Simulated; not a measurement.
An input:

Input:
```yaml
crystal:
  lattice:
    - [5.2023672466, 0.0, 0.0]
    - [-2.6011836233, 4.5053821954, 0.0]
    - [0.0, 0.0, 2.9074863375]
  atoms:
    - { symbol: Ta, position: [0.0, 0.0, 0.0] }
    - { symbol: Ta, position: [0.3333333333, 0.6666666667, 0.5] }
    - { symbol: Ta, position: [0.6666666667, 0.3333333333, 0.5] }
    - { symbol: N, position: [0.3923767458, 0.0, 0.0] }
    - { symbol: N, position: [0.6076232542, 0.6076232542, 0.0] }
    - { symbol: N, position: [0.0, 0.3923767458, 0.0] }
kpoints:
  mp_grid: { grid: [9, 9, 14] }
hamiltonian:
  xc: r2scan
  pseudopotentials: { paw: { folder: ./paw }, kind: paw }
scf:
  occupations: { method: gaussian, width: 0.05 }
relax:
  f_tol: 0.01
  max_steps: 60
  cell: { stress_tol: 0.03 }
output: { eigenvalues: true }
```

How many symmetry operations and irreducible k-points will the run report?

12 operations, 96 of 1134 k-points.

With a cutoff of 500 eV, how many plane waves at Γ?

1763.

It took roughly 4 core-minutes on shared server cores.

Space group P-62m. The workflow started from a Materials Project entry (that database holds measured and hypothetical structures alike); the Crystallography Open Database files this formula in space group No. 189, but the cells were not matched. This is ε-TaN, the phase usual at ambient conditions; the rock-salt form (space group No. 225) is a high-temperature phase. The cell was relaxed with r²SCAN under the symmetry of its start; its stability against distortions is not shown here. No spin polarisation was allowed. Scalar-relativistic: spin–orbit coupling is off unless named, which matters more the heavier the elements.

Potentials: the earlier of the program's two PAW sets. The files were generated under PBE; for other functionals the program regenerates the frozen cores, and for LDA and PBEsol the local potential too.

The program is a plane-wave DFT code.
